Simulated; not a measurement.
# GaSb with Si replacing Ga: gradients before and after relaxing the atoms

Start: a supercell of GaSb (zinc blende type, F-43m) built from a COD entry (the entry's cell lengths or inner coordinates differ somewhat from later room-temperature determinations), with all atoms left at the host's positions.

```xyz
54
Lattice="0.0000 9.1770 9.1770 9.1770 0.0000 9.1770 9.1770 9.1770 0.0000" Properties=species:S:1:pos:R:3 pbc="T T T"
Si    0.0000    0.0000    0.0000
Ga    3.0590    3.0590    0.0000
Ga    6.1180    6.1180    0.0000
Ga    3.0590    0.0000    3.0590
Ga    6.1180    3.0590    3.0590
Ga    9.1770    6.1180    3.0590
Ga    6.1180    0.0000    6.1180
Ga    9.1770    3.0590    6.1180
Ga   12.2360    6.1180    6.1180
Ga    0.0000    3.0590    3.0590
Ga    3.0590    6.1180    3.0590
Ga    6.1180    9.1770    3.0590
Ga    3.0590    3.0590    6.1180
Ga    6.1180    6.1180    6.1180
Ga    9.1770    9.1770    6.1180
Ga    6.1180    3.0590    9.1770
Ga    9.1770    6.1180    9.1770
Ga   12.2360    9.1770    9.1770
Ga    0.0000    6.1180    6.1180
Ga    3.0590    9.1770    6.1180
Ga    6.1180   12.2360    6.1180
Ga    3.0590    6.1180    9.1770
Ga    6.1180    9.1770    9.1770
Ga    9.1770   12.2360    9.1770
Ga    6.1180    6.1180   12.2360
Ga    9.1770    9.1770   12.2360
Ga   12.2360   12.2360   12.2360
Sb    1.5295    1.5295    1.5295
Sb    4.5885    4.5885    1.5295
Sb    7.6475    7.6475    1.5295
Sb    4.5885    1.5295    4.5885
Sb    7.6475    4.5885    4.5885
Sb   10.7065    7.6475    4.5885
Sb    7.6475    1.5295    7.6475
Sb   10.7065    4.5885    7.6475
Sb   13.7655    7.6475    7.6475
Sb    1.5295    4.5885    4.5885
Sb    4.5885    7.6475    4.5885
Sb    7.6475   10.7065    4.5885
Sb    4.5885    4.5885    7.6475
Sb    7.6475    7.6475    7.6475
Sb   10.7065   10.7065    7.6475
Sb    7.6475    4.5885   10.7065
Sb   10.7065    7.6475   10.7065
Sb   13.7655   10.7065   10.7065
Sb    1.5295    7.6475    7.6475
Sb    4.5885   10.7065    7.6475
Sb    7.6475   13.7655    7.6475
Sb    4.5885    7.6475   10.7065
Sb    7.6475   10.7065   10.7065
Sb   10.7065   13.7655   10.7065
Sb    7.6475    7.6475   13.7655
Sb   10.7065   10.7065   13.7655
Sb   13.7655   13.7655   13.7655
```

Atom numbers follow the list; atoms alike are taken as one site, whose name carries the number of the first.

Level of theory: DFT, PBE, plane waves and PAW, scalar-relativistic, 420 eV cutoff, Γ-centred 2×2×2 k-points, Fermi–Dirac smearing 0.01 eV, cell charge +1.

The largest force at the start is 0.26 eV/Å. Relaxing the ions at fixed cell moves them by 0.027 Å at most (atom 30, Sb) and 0.015 Å rms.

| site | atom | moved (Å) | first shell before | first shell after | V_zz before (10²¹ V/m²) | η before |
| --- | --- | --- | --- | --- | --- | --- |
| Si | 1 | 0.000 | 4 Sb at 2.65 Å | 4 Sb at 2.62 Å | 0.00 | – |
| Ga2 | 2 | 0.025 | 4 Sb at 2.65 Å | 4 Sb at 2.64–2.68 Å | 1.15 | 0.33 |
| Ga5 | 5 | 0.004 | 4 Sb at 2.65 Å | 4 Sb at 2.64–2.65 Å | -0.22 | 0.00 |
| Ga9 | 9 | 0.006 | 4 Sb at 2.65 Å | 4 Sb at 2.64–2.65 Å | -0.19 | 0.00 |
| Ga15 | 15 | 0.008 | 4 Sb at 2.65 Å | 4 Sb at 2.64–2.65 Å | -0.087 | 0.98 |
| Sb28 | 28 | 0.027 | 1 Si at 2.65 Å, 3 Ga at 2.65 Å | 1 Si at 2.62 Å, 3 Ga at 2.68 Å | 17.68 | 0.00 |
| Sb29 | 29 | 0.005 | 4 Ga at 2.65 Å | 4 Ga at 2.65–2.66 Å | 2.74 | 0.46 |
| Sb33 | 33 | 0.011 | 4 Ga at 2.65 Å | 4 Ga at 2.64–2.65 Å | -0.99 | 0.55 |
| Sb41 | 41 | 0.001 | 4 Ga at 2.65 Å | 4 Ga at 2.64 Å | 0.21 | 0.00 |

Q: How do the gradients change?

A: 

| site | atom | V_zz after | η after | change of V_zz |
| --- | --- | --- | --- | --- |
| Si | 1 | 0.00 | – | 0.00 |
| Ga2 | 2 | 1.62 | 0.54 | +0.47 |
| Ga5 | 5 | -0.17 | 0.00 | +0.05 |
| Ga9 | 9 | -0.19 | 0.00 | 0.00 |
| Ga15 | 15 | -0.24 | 0.78 | -0.15 |
| Sb28 | 28 | 16.18 | 0.00 | -1.50 |
| Sb29 | 29 | 2.64 | 0.47 | -0.10 |
| Sb33 | 33 | -0.76 | 0.80 | +0.23 |
| Sb41 | 41 | <0.005 | – | -0.21 |

The largest change of V_zz is on Sb28, from 17.68 to 16.18. In per cent, |V_zz| changes by -8 to -4 on Sb (all sites that start above 2). Where |V_zz| stays above 0.1, η moves most on Sb33, from 0.55 to 0.80. Other sites without a gradient aren't listed.

The run isn't spin-polarised, and a state with spin may lie lower. The defect repeats with the cell of 54 atoms, so it feels its images: sites between two images don't show the values beside a lone defect, and zeros or small values of η there can come from the images' arrangement. A uniform background compensates the cell's charge. The defect cell has no gap above 0.1 eV on its mesh, so the values can hang on the smearing and the k-mesh. Without spin–orbit coupling (the program notes it for Sb) the gradients can shift by some per cent, and by up to a factor of two, as the program warns. With these PAW files V_zz is typically within 2 to 3 % of all-electron values, but misses above 10 % occur on Sb.
Before: The neighbours have not yet relaxed around the defect (largest force 0.26 eV/Å), so a real crystal will differ.
After: The relaxation keeps the site symmetry -43m of the start, so the impurity can't leave its site; a distortion that would localise the partly filled state isn't explored.

Of two timed runs behind this (inputs of 54 atoms), the shorter needed 84 s of wall time and the longer 3.6 min, on 4 threads of Arm Neoverse V2. Launch command: `dft run input.yaml --threads 4 --pin off --max-ram 8192MiB --backend cpu --events-out ev --progress --plain --runs-dir out`. The machines were shared with other jobs. The program was a development build.
